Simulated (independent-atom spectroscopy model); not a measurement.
## X-ray reflectivity of CdTe / SiO₂

Calculated: specular X-ray reflectivity by Parratt recursion with Névot-Croce roughness and Henke factors; no beam divergence or background; θ is the grazing angle of incidence, not 2θ. Photon energy 17479.3 eV; layers from the top.

```tsv
layer	density (g/cm³)	thickness (nm)	roughness of its top (nm)
CdTe	5.48	9.51	0.65
SiO₂	2.2	substrate	1
```

(θ (°), log₁₀ R): (0.100, -0.06), (0.150, -0.49), (0.200, -1.31), (0.250, -2.63), (0.300, -2.50), (0.350, -2.61), (0.400, -3.15), (0.450, -3.82), (0.500, -3.76), (0.550, -3.86), (0.600, -4.25), (0.650, -4.70), (0.700, -4.83), (0.750, -4.96), (0.800, -5.26), (0.850, -5.61), (0.900, -5.83), (0.950, -6.03), (1.000, -6.30), (1.050, -6.60), (1.100, -6.87), (1.150, -7.13), (1.200, -7.41), (1.250, -7.70), (1.300, -8.00), (1.350, -8.29), (1.400, -8.59), (1.450, -8.91)

The reflectivity stays below one half from 0.15° on. Away from its ends the grid shows 2 minima deeper than 0.02 in log₁₀ R, and log₁₀ R is -8.9 at 1.45°.
